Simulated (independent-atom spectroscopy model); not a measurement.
X-ray reflectivity of MoS₂ / InSb / SiC

Model calculation of the specular X-ray reflectivity by Parratt recursion with Névot-Croce roughness and Henke factors; no beam divergence or background; θ is the grazing angle of incidence, not 2θ. Photon energy 6930.3 eV; layers from the top.

```csv
layer,density (g/cm³),thickness (nm),roughness of its top (nm)
MoS₂,4.3,8.02,0.64
InSb,5.57,3.85,0.87
SiC,3.21,substrate,0.11
```

(θ (°), log₁₀ R): (0.100, -0.02), (0.150, -0.03), (0.200, -0.05), (0.250, -0.07), (0.300, -0.14), (0.350, -0.43), (0.400, -0.76), (0.450, -1.21), (0.500, -1.86), (0.550, -2.66), (0.600, -2.44), (0.650, -2.18), (0.700, -2.13), (0.750, -2.21), (0.800, -2.40), (0.850, -2.70), (0.900, -3.17), (0.950, -3.80), (1.000, -3.77), (1.050, -3.44), (1.100, -3.29), (1.150, -3.30), (1.200, -3.43), (1.250, -3.68), (1.300, -4.10), (1.350, -4.63), (1.400, -4.54), (1.450, -4.19), (1.500, -4.03), (1.550, -4.00), (1.600, -4.10), (1.650, -4.32), (1.700, -4.74), (1.750, -5.66), (1.800, -5.93), (1.850, -5.01), (1.900, -4.70), (1.950, -4.59), (2.000, -4.62), (2.050, -4.76), (2.100, -5.03), (2.150, -5.49), (2.200, -6.14), (2.250, -5.81), (2.300, -5.40), (2.350, -5.22), (2.400, -5.17), (2.450, -5.23), (2.500, -5.40), (2.550, -5.66)

The reflectivity stays below one half from 0.35° on. Away from its ends the grid shows 5 minima deeper than 0.02 in log₁₀ R, and log₁₀ R is -5.7 at 2.55°.
